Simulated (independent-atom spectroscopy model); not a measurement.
k-ratios are calculated against notional pure-element standards by Monte Carlo with 8000 tracks; absorption is included, secondary fluorescence is not, and H to Be give no line.

Task: At 15 keV and take-off angle 52.5° a compound of density 7.933 g/cm³ gives the k-ratios Sm Lα 0.490, Si Kα 0.117, Pt Mα 0.242. It holds only these elements. What is its simplest formula?

Result: The composition follows by iterating the matrix correction: Sm₂Si₃Pt, with mass fractions Sm 51.8 %, Si 14.5 %, Pt 33.6 %. The matrix corrections, mass fraction over k-ratio, are Sm 1.06, Si 1.24, Pt 1.39; the escaping fractions of the generated X-rays are Sm 0.95, Si 0.58, Pt 0.64.

Run: 1.7 s of CPU time on 1 thread of Intel(R) Xeon(R) Processor @ 2.60GHz (shared host), peak memory 0.87 GiB. The time includes the standards where they had not yet been cached.
